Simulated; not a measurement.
According to r²SCAN (plane waves, PAW), BaCd2Sb2 in the trigonal phase (P-3m1; Ba on 1a, Cd on 2d, Sb on 2d) relaxes to a = 4.819 Å, c = 8.149 Å. Ba has 6 nearest neighbours from 3.52 Å (octahedral); Cd has 4 nearest neighbours from 2.91 Å (tetrahedral). Its formation energy from the elements is -0.70 eV/atom, with no fitted shifts.

The Kohn–Sham gap is 0.22 eV (indirect). The valence maximum lies at Γ and the conduction minimum on the Γ–A line, 35 % of the way from Γ (2 equivalent valleys).

The first step of the workflow began from a Materials Project structure, measured or hypothetical; the Crystallography Open Database copy checked does not list it. Whether it is the stable phase at ambient conditions was not checked. Symmetry was held in the r²SCAN relaxation; its stability against distortions is not shown here. The references are the lowest solids computed at this level, not always the standard phases. Spin–orbit coupling is left out wherever it is not named.

Potentials: the later of the program's two PAW sets.
